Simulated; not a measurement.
ReW (CsCl type, space group No. 221) at seven volumes, the unnamed program at the PBEsol level (PAW), scaled uniformly. One row is withheld.

| V (Å³/atom) | P (GPa) |
|---|---|
| 13.798 | ? |
| 14.253 | 24.99 |
| 14.707 | 11.50 |
| 15.162 | 0.00 |
| 15.617 | -9.82 |
| 16.072 | -18.19 |
| 16.527 | -25.29 |

Question: Fit the shown pressures and predict the withheld one.

Answer: P = (3/2)B₀(x^(7/2) − x^(5/2))[1 + (3/4)(B′ − 4)(x − 1)] with x = (V₀/V)^(2/3). Least squares on the six rows gives V₀ = 15.162 Å³/atom, B₀ = 354 GPa, B′ = 4.34. At V = 13.798, x = 1.0649 and P = 40.97 GPa. The run itself gave 40.77 GPa.

Space group Pm-3m (CsCl type). A made-up cell: these elements were put on the sites of a structure type; neither database checked (COD, Materials Project) lists it. Whether it is the stable phase at ambient conditions was not checked. Symmetry was held in the PBEsol relaxation; of distortions, only those at the zone centre were tested. No spin polarisation was allowed. Spin–orbit coupling is left out wherever it is not named.

Potentials: the earlier of the program's two PAW sets. The files were generated under PBE; for other functionals the program regenerates the frozen cores, and for LDA and PBEsol the local potential too.
